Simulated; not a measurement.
# LiGa: stiffness from a series of strains

```yaml
crystal:
  lattice:
    - [0.00000, 3.08450, 3.08450]
    - [3.08450, 0.00000, 3.08450]
    - [3.08450, 3.08450, 0.00000]
  atoms:
    - { symbol: Li, position: [0.00000, 0.00000, 0.00000] }
    - { symbol: Li, position: [0.25000, 0.25000, 0.25000] }
    - { symbol: Ga, position: [0.50000, 0.50000, 0.50000] }
    - { symbol: Ga, position: [0.75000, 0.75000, 0.75000] }
```

Atoms are numbered in the order listed.

Conventional cell: a = 6.169 Å, b = 6.169 Å, c = 6.169 Å, α = 90.00°, β = 90.00°, γ = 90.00°. Around Li (atom 1) lie 4 Ga at 2.67 Å and 4 Li at 2.67 Å. Ga (atom 3) has 4 Li at 2.67 Å and 4 Ga at 2.67 Å as nearest neighbours.

The cell is COD entry 1540165, as deposited and not checked against the literature; nothing was relaxed.

Computed with DFT, PBEsol, all-electron LAPW, scalar-relativistic.

Sampling and basis: a Γ-centred 12×12×12 k mesh, Fermi–Dirac smearing of 0.05 eV, basis error target 0.5 meV/atom, no spin polarisation.

The strain is applied along the Cartesian axes of the cell as listed (the other components stay zero). Fractional coordinates are held (clamped ions).

σ is the change of stress from the unstrained cell, whose pressure is -0.29 GPa (positive in compression); in σ tension is positive, so slopes are stress–strain coefficients at that pressure. In a metal the k mesh adds noise.

Only quantities that a quadratic follows smoothly over the whole series are listed; rougher ones are left out.

```csv
εxx = εyy,σzz (GPa),σxx (GPa)
-0.0200,-1.53,-2.30
0.0000,0.00,0.00
0.0100,0.74,0.93
0.0200,1.40,1.78
```

Problem. Fit the series and read off the stiffness at zero strain.

Solution. Least-squares fits y = p0 + p1 x + p2 x² to the rows give σzz (GPa): p1 = 73.4, p2 = -180; σxx (GPa): p1 = 102, p2 = -630. So 2 C12 = 73 GPa and C11 + C12 = 102 GPa.

Problem. One run, at εxx = εyy = -0.0100, is withheld. Predict its row.

Solution. The fits give -0.74, -1.09; the run gave -0.77, -1.06.

Timing: 5 timed runs behind this (inputs of 4 atoms) took 59 s to 1.8 min of wall time each (median 1.7 min), on one thread of Arm Neoverse V1 or Intel Xeon Platinum 8259CL (Skylake/Cascade Lake). Launch command: `dft run input.yaml --threads 1 --pin off --max-ram 4096MiB --backend cpu --events-out ev --progress --plain --runs-dir out`. The hosts were shared with other jobs. The program was a development build.
